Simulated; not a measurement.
Input and command of a calculation (plane waves; scalar-relativistic PAW potentials unless the input names others):

```yaml
crystal:
  lattice:
    - [6.454768155, 0.0, 0.0]
    - [-3.2273840775, 5.5899931978, 0.0]
    - [0.0, 0.0, 5.6412479725]
  atoms:
    - { symbol: Zn, position: [0.0, 0.0, 0.0] }
    - { symbol: Zn, position: [0.0, 0.0, 0.5] }
    - { symbol: In, position: [0.3876284249, 0.3876284249, 0.25] }
    - { symbol: In, position: [0.0, 0.3876284249, 0.75] }
    - { symbol: In, position: [0.6123715751, 0.0, 0.25] }
    - { symbol: In, position: [0.6123715751, 0.6123715751, 0.75] }
    - { symbol: In, position: [0.0, 0.6123715751, 0.25] }
    - { symbol: In, position: [0.3876284249, 0.0, 0.75] }
basis:
  ecutwfc: "58.8 Ry"
kpoints:
  mp_grid: { grid: [6, 6, 8] }
hamiltonian:
  xc: pbesol
scf:
  occupations: { method: gaussian, width: 0.1 }
output:
  forces: true
  eigenvalues: true
  stress: true
relax:
  adjacent_minimum: "off"
  f_tol: 0.01
  max_steps: 80
  cell: { stress_tol: 0.05 }
```

```bash
dft run input.yaml --threads 1 --pin off --max-ram 2560MiB --backend cpu --events-out ev --progress --plain --runs-dir out
```

Abridged log:
```
Basis set: ecut = 800.01475563 eV, 10437 PW (Γ), exchange–correlation on 120×120×108 points (8 copies of the dense FFT grid, shifted against one another)
Bands: 62, of which v1, the nominal top of the filled ones, is band 51 counted from 1 (50 counted from 0)
Symmetry: 24 space group operations
k-points: 35 of 288
SCF iter   1: F=—  HF=-39713.529506 eV  |F-HF|=—  |Δ(HF+E_count)|=         —  Δρ=3.37e-3  dr2=1.81e-2  ethr=1.77e-3  ⟨swp⟩=7.3  Hψ=9867  notcnv=0  defer=12
SCF iter   2: F=—  HF=-39713.520390 eV  |F-HF|=—  |Δ(HF+E_count)|=   9.12e-3  Δρ=1.31e-3  dr2=4.46e-3  ethr=1.78e-5  ⟨swp⟩=2.2  Hψ=4038  notcnv=0  defer=18
SCF iter   3: F=—  HF=-39713.519307 eV  |F-HF|=—  |Δ(HF+E_count)|=   1.08e-3  Δρ=7.49e-4  dr2=9.07e-4  ethr=4.37e-6  ⟨swp⟩=2.0  Hψ=3814  notcnv=0  defer=18
SCF iter   4: F=—  HF=-39713.518980 eV  |F-HF|=—  |Δ(HF+E_count)|=   3.26e-4  Δρ=2.70e-4  dr2=2.21e-4  ethr=8.89e-7  ⟨swp⟩=2.5  Hψ=3488  notcnv=0  defer=18
SCF iter   5: F=—  HF=-39713.518945 eV  |F-HF|=—  |Δ(HF+E_count)|=   3.52e-5  Δρ=6.91e-5  dr2=2.06e-5  ethr=2.16e-7  ⟨swp⟩=2.6  Hψ=3269  notcnv=0  defer=18
SCF iter   6: F=—  HF=-39713.519015 eV  |F-HF|=—  |Δ(HF+E_count)|=   6.98e-5  Δρ=1.96e-5  dr2=5.22e-7  ethr=2.02e-8  ⟨swp⟩=2.0  Hψ=3831  notcnv=0  defer=18
SCF iter   7: F=-39713.519015 eV  HF=-39713.519015 eV  |F-HF|=6.57e-9  |Δ(HF+E_count)|=   4.61e-8  Δρ=3.76e-6  dr2=2.73e-8  ethr=9.80e-11  ⟨swp⟩=10.5  Hψ=11122  notcnv=0
SCF 1 converged in 7 iterations: F = -39713.519015 eV  dr2 = 2.73e-8
relax step   1: F+E_penalty+E_count = -39713.51901477 eV  Δ(F+E_penalty+E_count) = +0.000e0 eV  max|allowed force component| = 1.078e-1 eV/Å  Δτ_max = 0.0000 Å  P = -3.041 GPa  Ω = 203.548 Å³  (7 SCF iters, dr2 threshold 1.00e-7 eV, accepted)
Crystal: 8 atoms, lattice volume = 184.522 Å³
Basis set: ecut = 800.01475563 eV, 9487 PW (Γ), exchange–correlation on 120×120×108 points (8 copies of the dense FFT grid, shifted against one another)
Initial density: handed on by an earlier stage of this run
Initial wavefunctions: those handed on with the density
SCF iter   1: F=—  HF=-39713.740375 eV  |F-HF|=—  |Δ(HF+E_count)|=         —  Δρ=4.12e-3  dr2=3.15e-2  ethr=3.04e-5  ⟨swp⟩=1.9  Hψ=12798  notcnv=0
   ...
SCF iter   4: F=—  HF=-39713.752396 eV  |F-HF|=—  |Δ(HF+E_count)|=   1.04e-6  Δρ=2.16e-5  dr2=9.23e-7  ethr=1.89e-9  ⟨swp⟩=2.0  Hψ=2896  notcnv=0
SCF iter   5: F=—  HF=-39713.752396 eV  |F-HF|=—  |Δ(HF+E_count)|=   2.02e-7  Δρ=7.17e-6  dr2=1.58e-7  ethr=9.04e-10  ⟨swp⟩=2.0  Hψ=2762  notcnv=0
SCF iter   6: F=-39713.752396 eV  HF=-39713.752396 eV  |F-HF|=5.29e-9  |Δ(HF+E_count)|=   2.80e-8  Δρ=1.46e-6  dr2=8.83e-9  ethr=1.11e-10  ⟨swp⟩=6.9  Hψ=9281  notcnv=0
SCF 5 converged in 6 iterations: F = -39713.752396 eV  dr2 = 8.83e-9
relax step   5: F+E_penalty+E_count = -39713.75239626 eV  Δ(F+E_penalty+E_count) = -1.088e-3 eV  max|allowed force component| = 2.921e-3 eV/Å  Δτ_max = 0.0040 Å  P = +0.005 GPa  Ω = 185.290 Å³  energy of the carried Pulay correction = +1.367e-4 eV  (6 SCF iters, dr2 threshold 1.13e-7 eV, accepted)
Initial wavefunctions: pseudopotential atomic-orbital guess (no wavefunctions were taken with the density)
SCF iter   1: F=—  HF=-39713.752352 eV  |F-HF|=—  |Δ(HF+E_count)|=         —  Δρ=1.44e-5  dr2=2.85e-8  ethr=7.90e-8  ⟨swp⟩=3.1  Hψ=16044  notcnv=0
SCF iter   2: F=—  HF=-39713.752294 eV  |F-HF|=—  |Δ(HF+E_count)|=   5.82e-5  Δρ=7.55e-6  dr2=1.01e-8  ethr=2.80e-11  ⟨swp⟩=2.5  Hψ=4244  notcnv=0
SCF iter   3: F=—  HF=-39713.752294 eV  |F-HF|=—  |Δ(HF+E_count)|=   5.36e-8  Δρ=9.44e-7  dr2=1.43e-9  ethr=9.89e-12  ⟨swp⟩=2.2  Hψ=3707  notcnv=0
SCF iter   4: F=—  HF=-39713.752294 eV  |F-HF|=—  |Δ(HF+E_count)|=  5.09e-10  Δρ=3.56e-7  dr2=3.87e-10  ethr=1.40e-12  ⟨swp⟩=2.0  Hψ=2751  notcnv=0
SCF iter   5: F=-39713.752294 eV  HF=-39713.752294 eV  |F-HF|=2.91e-11  |Δ(HF+E_count)|=  2.91e-11  Δρ=1.03e-7  dr2=4.12e-11  ethr=1.00e-12  ⟨swp⟩=5.0  Hψ=9736  notcnv=0
SCF 6 converged in 5 iterations: F = -39713.752294 eV  dr2 = 4.12e-11
SCF converged after 5 iterations
Free energy (F): -39713.752294 eV
Harris-Foulkes:  -39713.752294 eV  (|F-HF|=2.91e-11)
Internal energy: -39713.743163 eV  (E = F + TS)
E sigma→0 (E₀):  -39713.747729 eV
Entropy (-TS):   -0.009130 eV (-1.141 meV/atom)
Fermi energy:    10.365855 eV
--- Forces (eV/Å), atoms counted from 1 ---
  atom   1  Zn     0.00000000     0.00000000     0.00000000
  atom   2  Zn     0.00000000     0.00000000     0.00000000
  atom   3  In    -0.00145711    -0.00252378     0.00000000
  atom   4  In     0.00145711    -0.00252378     0.00000000
  atom   5  In     0.00291421     0.00000000     0.00000000
  atom   6  In     0.00145711     0.00252378     0.00000000
  atom   7  In    -0.00145711     0.00252378     0.00000000
  atom   8  In    -0.00291421     0.00000000     0.00000000
--- Stress (GPa, compression-positive) ---
       -0.001194       0.000000       0.000000
        0.000000      -0.001194       0.000000
        0.000000       0.000000       0.014244
  P = ⅓ Tr σ = 0.0040 GPa (0.040 kbar)
--- Relaxed structure (5 steps of the walk, 5 accepted, 1 SCFs on fresh bases) ---
  F+E_penalty+E_count = -39713.75229360 eV   max|allowed force component| = 2.914e-3 eV/Å   (the final SCF, on the basis selected at the relaxed cell)
  cell:  # Å, volume = 185.2901 Å³
    - [6.17199995, 0.0, 0.0]
    - [-3.08599997, 5.34510875, 0.0]
    - [0.0, 0.0, 5.61655145]
  atoms:
    - { symbol: Zn, position: [0.0, 0.0, 0.0] }
    - { symbol: Zn, position: [0.0, 0.0, 0.50000000] }
    - { symbol: In, position: [0.40135064, 0.40135064, 0.25000000] }
    - { symbol: In, position: [0.0, 0.40135064, 0.75000000] }
    - { symbol: In, position: [0.59864935, 0.0, 0.25000000] }
    - { symbol: In, position: [0.59864935, 0.59864935, 0.75000000] }
    - { symbol: In, position: [0.0, 0.59864935, 0.25000000] }
    - { symbol: In, position: [0.40135064, 0.0, 0.75000000] }
```

Apart from outputs and empty bands, the input differs from a reference run on usual settings in basis.ecutwfc: 420 → "58.8 Ry"; hamiltonian.xc: "pbe" → "pbesol". The reference, at the same start, ended its own course with a relaxed volume of 25.01 Å³/atom, pressure -0.02 GPa, largest force 0.006 eV/Å, no gap on the mesh. This run converged in 37 SCF iterations over all its steps (reference: 32) with a total energy on another zero, a relaxed volume of 23.16 Å³/atom, pressure 0.00 GPa, largest force 0.003 eV/Å, no gap on the mesh.

The run took 3.4 min on 1 thread of Intel(R) Xeon(R) 6975P-C (Granite Rapids), with other jobs on the host, peak memory 1.2 GiB.